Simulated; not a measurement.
Task: BaClF in space group P4/nmm (No. 129; Ba on 2c, Cl on 2c, F on 2a) is relaxed with DFT-r²SCAN with PAW potentials. What lattice parameters of the conventional cell result?

Result: a = 4.405 Å, c = 7.241 Å.

Task: Give the free coordinates with the occupied sites.

Result: In one choice of origin and axes:

| atom | site | symmetry | x | y | z |
|---|---|---|---|---|---|
| Ba | 2c | 4mm | 0.5000 | 0.0000 | 0.2039 |
| Cl | 2c | 4mm | 0.0000 | 0.5000 | 0.3505 |
| F | 2a | -4m2 | 0.0000 | 0.0000 | 0.0000 |

Task: Is it a metal or does it have a gap at this level?

Result: A gap of 5.95 eV, direct.

The first step of the workflow began from a Materials Project structure, measured or hypothetical; the Crystallography Open Database files this formula in space group No. 129, but the cells were not matched. Whether it is the stable phase at ambient conditions was not checked. The cell was relaxed with r²SCAN under the symmetry of its start; whether a distortion lowers the energy is not shown. Spin–orbit coupling is left out wherever it is not named.

Potentials: the later of the program's two PAW sets.
